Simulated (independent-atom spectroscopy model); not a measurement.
## X-ray reflectivity of GaN / SiC

Calculated: specular X-ray reflectivity by Parratt recursion with Névot-Croce roughness and Henke factors; no beam divergence or background; θ is the grazing angle of incidence, not 2θ. Photon energy 17479.3 eV; layers from the top.

```
layer  density (g/cm³)  thickness (nm)  roughness of its top (nm)
  GaN             5.82            7.42                       0.41
  SiC             3.21       substrate                       0.23
```

(θ (°), log₁₀ R): (0.100, -0.03), (0.150, -0.46), (0.200, -1.01), (0.250, -1.73), (0.300, -2.68), (0.350, -2.82), (0.400, -2.68), (0.450, -2.83), (0.500, -3.25), (0.550, -3.98), (0.600, -4.10), (0.650, -3.78), (0.700, -3.78), (0.750, -4.06), (0.800, -4.70), (0.850, -5.32), (0.900, -4.73), (0.950, -4.57), (1.000, -4.72), (1.050, -5.20), (1.100, -6.51), (1.150, -5.75), (1.200, -5.34), (1.250, -5.35), (1.300, -5.66), (1.350, -6.51), (1.400, -6.99), (1.450, -6.13), (1.500, -5.99), (1.550, -6.15), (1.600, -6.64), (1.650, -7.44), (1.700, -6.92), (1.750, -6.64), (1.800, -6.68), (1.850, -6.96), (1.900, -7.42), (1.950, -7.50), (2.000, -7.27), (2.050, -7.23)

The reflectivity stays below one half from 0.15° on. Away from its ends the grid shows 7 minima deeper than 0.02 in log₁₀ R, and log₁₀ R is -7.2 at 2.05°.
